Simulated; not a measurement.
All numbers below come from an electronic-structure code, DFT PBE, scalar-relativistic, plane waves, PAW. Cutoff 420 eV, Γ-centred meshes of about 0.25 Å⁻¹ or finer for metals and 0.3 Å⁻¹ for insulators (2π included), Gaussian smearing. Collinear spin where magnetic atoms keep a moment.

A search for MoCl relaxed 18 candidates briefly (structure types from databases with the species swapped, cells proposed by chemical analogy and random cells on Wyckoff sites, of up to 6 atoms) and refined the best few, then tested the leader with random kicks, phonons and opposed magnetic orders.

Energies over the elements count from the elements' standard structures at the same level (Cl₂ as a molecule), with no fitted energy shifts.

Task: Which structure came out lowest?

Result: Space group C2/m (No. 12), monoclinic, a = 5.483 Å, b = 3.166 Å, c = 9.602 Å, β = 91.1°. Mo is surrounded by 3 Cl at 2.54 Å and 3 Mo at 2.62 Å; Cl has 3 Mo at 2.54 Å. It came from a cell proposed by chemical analogy (R-3m), after a further fall when its atoms were moved at random. Its energy over the elements is −0.43 eV/atom, and it has no gap on the mesh, with no moments. Its phonons show no imaginary mode at Γ, the only point computed. With its atoms moved at random it came back.

```cif
data_structure
_symmetry_space_group_name_H-M 'P 1'
_symmetry_Int_Tables_number 1
_cell_length_a 3.1658
_cell_length_b 3.1658
_cell_length_c 9.6023
_cell_angle_alpha 90.922
_cell_angle_beta 90.922
_cell_angle_gamma 60.006
_cell_volume 83.33
loop_
_atom_site_label
_atom_site_type_symbol
_atom_site_fract_x
_atom_site_fract_y
_atom_site_fract_z
_atom_site_occupancy
Mo1 Mo 0.33645 0.33645 0.59755 1
Mo2 Mo 0.66355 0.66355 0.40245 1
Cl1 Cl 0.67575 0.67575 0.78098 1
Cl2 Cl 0.32425 0.32425 0.21902 1
```

It is the lowest that this search found, not a proven ground state; larger cells weren't tried, and a mixture of other phases may lie lower. Weakly bound directions are ill-defined at this level, which has no dispersion term. The runs of the search kept here took about 260 CPU minutes on Arm Neoverse V2, a shared host. Some candidate types were left out of the draw beforehand, so a known form may be missing.
